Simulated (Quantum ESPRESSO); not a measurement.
LuCl3, space group P6₃/mmc (No. 194):

```
CELL_PARAMETERS angstrom
      9.46392     0.00000     0.00000
     -4.73196     8.19600     0.00000
      0.00000     0.00000     3.47257
ATOMIC_POSITIONS crystal
  Lu 0.66667 0.33333 0.25000
  Lu 0.33333 0.66667 0.75000
  Cl 0.78410 0.21590 0.75000
  Cl 0.21590 0.78410 0.25000
  Cl 0.56820 0.78410 0.25000
  Cl 0.43180 0.21590 0.75000
  Cl 0.78410 0.56820 0.75000
  Cl 0.21590 0.43180 0.25000
```
Geometry: a computed entry of the Materials Project; it was not checked against measured cells. It is LuCl3 in P6₃/mmc; whether this form has been observed was not checked. Stability against distortions was not tested. Forces on the atoms reach 0.51 eV/Å at this level. The layers lie 3.5 Å apart; this gap hangs on dispersion, and neither it nor the stacking was checked against the measured crystal. The run has no spin polarisation.

| site | Wyckoff letter | site symmetry |
|---|---|---|
| Lu | d | -6m2 |
| Cl | h | mm2 |

Cores are frozen. Against all-electron runs on small test molecules, this scheme's |Vzz| missed by −3 to −9 % on Cl. Lu had no test against all-electron runs. Spin–orbit coupling is left out, a limit on Lu.

Question: Where does symmetry force the field gradient to vanish or to be axial, and what does the PAW reconstruction of the field gradient on a scalar-relativistic PBE ground state (a modified build of Quantum ESPRESSO, JTH datasets) give?

Answer: 
```
site                                by symmetry  Vzz (a.u.)   η_Q
----  -----------------------------------------  ----------  ----
Lu    axial, η = 0 (an axis of order 3 or more)      -2.251  0.00
Cl                                    η is free      -0.564  0.22
```
